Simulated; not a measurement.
AgI (rock salt, Fm-3m), the unnamed program at the PBEsol level (PAW). The conduction-band minimum lies at X, with 3 equivalent valleys. Second derivatives d²E/dk² of the lowest band at one valley (eV·Å²), along Cartesian directions:

| direction | d²E/dk² |
|---|---|
| [100] | 17.18 |
| [010] | 36.08 |
| [001] | 36.08 |
| [110] | 26.63 |
| [101] | 26.63 |
| [011] | 36.05 |

**Question.** Find the principal effective masses, the density-of-states mass and the conductivity mass.

**Answer.** Off-diagonal terms follow from H_xy = H[110] − (H_xx + H_yy)/2, and m*/mₑ = 7.620 eV·Å² over each eigenvalue: 0.21, 0.21, 0.44. One valley's DOS mass (m₁m₂m₃)^(1/3) = 0.27, conductivity mass 3/(Σ 1/mᵢ) = 0.26 mₑ.

**Question.** What effective density of states Nc follows at 300 K for parabolic valleys?

**Answer.** Nc = 2.509e19 × 3 × (0.27)^(3/2) ≈ 1.1e19 cm⁻³.

This is a known high-pressure phase of the composition, computed here at zero pressure and temperature. The PBEsol relaxation kept the symmetry of its start; whether a distortion lowers the energy is not shown. The run is not spin-polarised. Scalar-relativistic: spin–orbit coupling is off unless named, which matters more the heavier the elements.

Potentials: the earlier of the program's two PAW sets. The files were generated under PBE; for other functionals the program regenerates the frozen cores, and for LDA and PBEsol the local potential too.

Edges and masses are those of Kohn–Sham bands, whose gap is no quasiparticle gap.
